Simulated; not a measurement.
Values for one crystal, relaxed and computed with r²SCAN in a plane-wave PAW code; other levels are named.

| Quantity | Value |
|---|---|
| Volume per atom | 10.03 Å³ |
| Electronic character | metallic (no gap) |
| Pressure derivative B′ | 4.2 |
| Density of states at the Fermi level | 0.34 states/eV per atom (mean over ±0.08 eV) |
| Bulk modulus (Birch–Murnaghan fit) | 271 GPa |
| Formation energy from the elements (no fitted shifts) | -486 meV/atom |

Problem. Which of these materials gives this?
A. BAs, rock salt
B. Hf5Si3, P6_3/mcm (Hf on 6g, Hf on 4d, Si on 6g)
C. Hf2S, P6_3/mmc (Hf on 4f, S on 2b)
D. HfCo3B2, P6/mmm (B on 2c, Co on 3g, Hf on 1a)

Solution. D, HfCo3B2, P6/mmm (B on 2c, Co on 3g, Hf on 1a)

The workflow started from an entry of the Crystallography Open Database (COD). Whether it is the stable phase at ambient conditions was not checked. The cell was relaxed with r²SCAN under the symmetry of its start; whether a distortion lowers the energy is not shown. The workflow began spin-polarised and lost its moments. The references are the lowest solids computed at this level, not always the standard phases. Spin–orbit coupling is left out wherever it is not named.

Potentials: the later of the program's two PAW sets.
